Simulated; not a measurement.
Unnamed-code input:

Unnamed-code input:
```yaml
crystal:
  lattice:
    - [0.0, 1.996005392, 1.996005392]
    - [1.996005392, 0.0, 1.996005392]
    - [1.996005392, 1.996005392, 0.0]
  atoms:
    - { symbol: Al, position: [0.0, 0.0, 0.0] }
kpoints:
  mp_grid: { grid: [18, 18, 18] }
  band_path:
    path:
      - [[0.0, 0.0, 0.0], [0.5, 0.0, 0.5], [0.625, 0.25, 0.625]]  # Γ-X-U
      - [[0.375, 0.375, 0.75], [0.0, 0.0, 0.0], [0.5, 0.5, 0.5], [0.5, 0.25, 0.75], [0.5, 0.0, 0.5]]  # K-Γ-L-W-X
    npoints: 18
hamiltonian:
  xc: r2scan
  pseudopotentials: { kind: paw }
scf:
  n_extra_bands: 8
  convergence: { dr2_threshold: 0.0000000001 }
  occupations: { method: gaussian, width: 0.1 }
checkpoint: { write: metal.run }
output:
  forces: true
  stress: true
  eigenvalues: true
  cutoff_correction: 700 eV
  dos:
    e_range: [-15.0, 12.0]
    de: 0.05
    nscf_kmesh: { grid: [27, 27, 27] }
    projected: { site_lists: { cell: [Al] } }
```

Output (shortened):

```
Pseudopotentials: kind: paw
Pseudopotential: Al, paw, valence charge 3
Functional definition: r2SCAN
Crystal: 1 atoms, lattice volume = 15.904 Å³
Basis set: ecut = 500 eV, 411 PW (Γ), exchange–correlation on 96×96×96 points (64 copies of the dense FFT grid, shifted against one another)
Bands: 10, of which v1, the nominal top of the filled ones, is band 2 counted from 1 (1 counted from 0)
Symmetry: 48 space group operations
Space group: Fm-3m (ITA 225), of the structure as read, at distance tolerance 2.5e-5 Å
k-points: 195 of 5832
PAW frozen core: Al, regenerated for the run's functional
Initial wavefunctions: pseudopotential atomic-orbital guess
Eigensolver: davidson
Functional: x = r2scan, c = r2scan; τ floored in thin density (d = 2e-4 eV/Å³)
SCF iter   1: F=—  HF=-540.401778 eV  |F-HF|=—  |Δ(HF+E_count)|=         —  Δρ=3.33e-3  dr2=1.93e-3  dr2_τ=4.98e-3  ethr=1.77e-3  ⟨swp⟩=4.8  Hψ=13541  notcnv=0  defer=38
all-band conjugate gradients solve this SCF's bands
preconditioner: auto → none
SCF iter   2: F=—  HF=-540.409437 eV  |F-HF|=—  |Δ(HF+E_count)|=   7.66e-3  Δρ=2.33e-3  dr2=9.36e-4  dr2_τ=2.64e-6  ethr=6.43e-5  ⟨swp⟩=2.2  Hψ=4881  notcnv=0  defer=580
SCF iter   3: F=—  HF=-540.409376 eV  |F-HF|=—  |Δ(HF+E_count)|=   6.16e-5  Δρ=1.25e-3  dr2=2.61e-4  dr2_τ=7.79e-7  ethr=3.12e-5  ⟨swp⟩=1.0  Hψ=1370  notcnv=0  defer=580
SCF iter   4: F=—  HF=-540.409359 eV  |F-HF|=—  |Δ(HF+E_count)|=   1.71e-5  Δρ=4.36e-4  dr2=3.08e-5  dr2_τ=4.00e-8  ethr=8.68e-6  ⟨swp⟩=1.0  Hψ=1370  notcnv=0  defer=580
SCF iter   5: F=—  HF=-540.409358 eV  |F-HF|=—  |Δ(HF+E_count)|=   8.25e-7  Δρ=8.54e-5  dr2=1.16e-6  dr2_τ=1.34e-9  ethr=1.03e-6  ⟨swp⟩=1.0  Hψ=1370  notcnv=0  defer=580
SCF iter   6: F=—  HF=-540.409358 eV  |F-HF|=—  |Δ(HF+E_count)|=   1.34e-7  Δρ=1.09e-5  dr2=1.93e-8  dr2_τ=2.60e-11  ethr=3.87e-8  ⟨swp⟩=1.0  Hψ=1370  notcnv=0  defer=580
SCF iter   7: F=—  HF=-540.409358 eV  |F-HF|=—  |Δ(HF+E_count)|=   1.42e-7  Δρ=9.85e-7  dr2=1.59e-10  dr2_τ=2.11e-13  ethr=6.44e-10  ⟨swp⟩=1.0  Hψ=1370  notcnv=0  defer=580
SCF iter   8: F=-540.409358 eV  HF=-540.409358 eV  |F-HF|=2.27e-13  |Δ(HF+E_count)|=  4.60e-11  Δρ=5.09e-8  dr2=4.05e-13  dr2_τ=1.53e-15  ethr=3.33e-12  ⟨swp⟩=7.8  Hψ=7957  notcnv=0
SCF 1 converged in 8 iterations: F = -540.409358 eV  dr2 = 4.05e-13
NSCF: frozen V_eff on 110 k-points
NSCF: frozen V_eff on 560 k-points
SCF converged after 8 iterations
Free energy (F): -540.409358 eV
Harris-Foulkes:  -540.409358 eV  (|F-HF|=2.27e-13)
Internal energy: -540.406818 eV  (E = F + TS)
E sigma→0 (E₀):  -540.408088 eV
Entropy (-TS):   -0.002540 eV (-2.540 meV/atom)
Estimated correction to a cutoff of 700 eV: -0.000180 eV
Fermi energy:    8.365044 eV
--- Per-component energies (eV) ---
  E_band       = 10.626608
  E_kinetic    = 23.559107
  E_local      = 10.831873  (includes V_loc(G=0)·N_el)
  E_nonlocal   = 9.599435
  E_hartree    = 0.126839
  E_xc         = -36.922799
  E_vxc        = -31.428612  (∫ρ·V_xc dr)
  E_paw        = -473.119584  (= ΣΔE_a)
  E_vpaw       = -3.414865  (= ΣTr[D̂ρ^β])
  E_aug_tail   = -0.000001  (compensation charges beyond the density's cutoff)
  E_vtau       = 1.225995  (kinetic-family band-sum trace: ∫τ·v_τ [+ j·A + Jᵃ·Aᵃ] dr)
  E_ewald      = -74.421580
  E_core_change = -0.060108  (= ΣΔE_core)
  E_smearing   = -0.002540  (= −TS)
  E_closure    =  0.000000  (closes the sum)
  Σ components = -540.409358   (vs F -540.409358, Δ=0.00e0)
  [band-id]    e_kinetic+e_local+e_nonlocal+2·e_hartree+e_vxc+e_vpaw+e_augmentation_tail+e_vtau = 10.626608   (vs E_band 10.626608, Δ=6.16e-9)
--- Forces (eV/Å), atoms counted from 1 ---
  atom   1  Al     0.00000000     0.00000000     0.00000000
  max |Σ_I F_I| component: 0.0 eV/Å
--- Stress (GPa, compression-positive) ---
       -0.000321       0.000000       0.000000
        0.000000      -0.000321       0.000000
        0.000000       0.000000      -0.000321
  P = ⅓ Tr σ = -0.0003 GPa (-0.003 kbar)
  The stress holds the Pulay correction. Without it, at fixed plane waves, as pw.x and ABINIT print it: P = -0.0038 GPa
  The stress includes an estimate of the error left by incomplete SCF convergence (largest component 0.0000 GPa).
--- Band table (eV; the first three rows and the last of 195) ---
  k-point 0: bands = ["-3.7386", "21.8509", "21.8509", "21.8509", "24.1136", "24.1136", "24.1136", "26.0228", "29.2183", "29.2183"]
  k-point 1: bands = ["-3.6474", "20.3445", "21.6044", "21.6044", "24.5045", "24.5045", "24.5555", "27.0159", "28.7150", "28.7150"]
  k-point 2: bands = ["-3.3741", "17.9750", "21.1369", "21.1369", "24.5276", "25.3849", "25.3849", "27.6359", "27.6359", "29.2241"]
  k-point 194: bands = ["6.8914", "7.8969", "8.2081", "10.2652", "24.0110", "25.8309", "26.9429", "29.0246", "37.2883", "42.7219"]
  band table: 10 of 10 bands, residual norms ≤ 1.0e-3 eV
```

Cost: around 15 core-seconds (rough) on shared cores.

The r²SCAN relaxation kept the symmetry of its start.

Potentials: the later of the program's two PAW sets.

The unnamed code is a plane-wave DFT program.
